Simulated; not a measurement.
Relaxed PbS (rock salt):

```xyz
4
Lattice="0.0000 6.0092 6.0092 3.0046 0.0000 3.0046 3.0046 3.0046 0.0000" Properties=species:S:1:pos:R:3 pbc="T T T"
Pb     0.0000     0.0000     0.0000
Pb     3.0046     3.0046     6.0092
S      3.0046     3.0046     3.0046
S      3.0046     6.0092     6.0092
```

A phonon eigenvector at L = (0.5, 0.0, 0.0) is frozen into this cell: atom i moves by Q times the vector below, so Q is the largest atomic displacement, in Å. The cell is held. (q is in reciprocal vectors of the primitive cell; the cell shown is doubled to hold the pattern.)

```
atom       x       y       z
----  ------  ------  ------
Pb1   -0.577   0.577   0.577
Pb2    0.577  -0.577  -0.577
```

Atoms not listed stay in place.

Computed with PBE (plane waves to 420 eV, PAW, scalar-relativistic). k mesh 5×10×10 (Γ-centred), Fermi-Dirac smearing 0.05 eV. PbS was relaxed with its symmetry unable to fall. Spin-orbit coupling is left out, though Pb is heavy. The relaxation of PbS began in P3_121 and ended in this group.

At one point of the scan the forces (eV/Å) are:

| atom | Fx | Fy | Fz |
|---|---|---|---|
| Pb1 | -0.554 | 0.554 | 0.554 |
| Pb2 | 0.554 | -0.554 | -0.554 |
| S3 | 0.000 | 0.000 | 0.000 |
| S4 | 0.000 | 0.000 | 0.000 |

Task: Which point is it?
(A) Q = -0.090 Å
(B) Q = -0.120 Å
(C) Q = -0.030 Å
(D) Q = -0.060 Å

Result: B, Q = -0.120 Å

(For displaced atoms, the force is minus the slope of the energy, and its curvature is a force constant, which sets phonon frequencies.)
